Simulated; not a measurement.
Q: LaOF in space group R-3m (No. 166; La on 6c, O on 6c, F on 6c) is relaxed with PBE in a plane-wave PAW code. What lattice parameters of the conventional cell result?

A: a = 4.066 Å, c = 20.374 Å.

Q: Give the free coordinates with the occupied sites.

A: In one choice of origin and axes:

```csv
atom,site,symmetry,x,y,z
La,6c,3m,0.0000,0.0000,0.2587
O,6c,3m,0.0000,0.0000,0.3767
F,6c,3m,0.0000,0.0000,0.1288
```

Q: Is it a metal or does it have a gap at this level?

A: A gap of 4.24 eV.

The workflow started from a Materials Project entry (that database holds measured and hypothetical structures alike); the Crystallography Open Database files this formula in space group No. 166, but the cells were not matched. Its standing as an ambient phase is unchecked. The cell was relaxed with PBE under the symmetry of its start; whether a distortion lowers the energy is not shown. Scalar-relativistic: spin–orbit coupling is off unless named, which matters more the heavier the elements.

Potentials: the later of the program's two PAW sets.
